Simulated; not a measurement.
**Is this Al5Cu stable against decomposition?**

Level of theory: DFT PBE, scalar-relativistic, plane waves, PAW. All cells share a 420 eV cutoff and Γ-centred k meshes spaced at most about 0.3 Å⁻¹ (about 0.25 or finer for metals, 2π included). No spin polarisation.

Formation energies are uncorrected and refer to the elements' standard structures at the same level.

Temperature and zero-point effects are left out.

The competitors are the elements and 6 reference phases of this chemical system (from databases or known types: Al2Cu, Al3Cu, Al3Cu2, Al4Cu9, AlCu, AlCu3), relaxed at the same level; other known phases may be missing.

The candidate was reached from: Al and Cu ordered on fcc sites.

```
Al Cu
1.0
     2.82855    0.00000    0.00000
     0.00000    2.82855    0.00000
     0.00000    0.00000   11.66236
Al Cu
5 1
Direct
  0.00000 0.00000 0.82347
  0.50000 0.50000 0.00000
  0.00000 0.00000 0.17653
  0.50000 0.50000 0.35480
  0.50000 0.50000 0.64520
  0.00000 0.00000 0.50000
```

Problem. Is it stable, and against what?

Solution. Not stable. Its formation energy is -0.054 eV/atom. The lowest competing mixture at this composition is this:

```tsv
phase	space group	source	share of atoms	ΔE_f (eV/atom)
Al	-	element	0.5000	0.000
Al2Cu	Fm-3m (No. 225)	Materials Project	0.5000	-0.185
```

The mixture lies at -0.092 eV/atom, and the candidate lies 38 meV/atom above it. The candidate matches no cell in the subsets of the Crystallography Open Database and the Materials Project at hand. Such a margin is small enough for a metastable phase. Checks: no imaginary mode at Γ (other wave vectors untested).
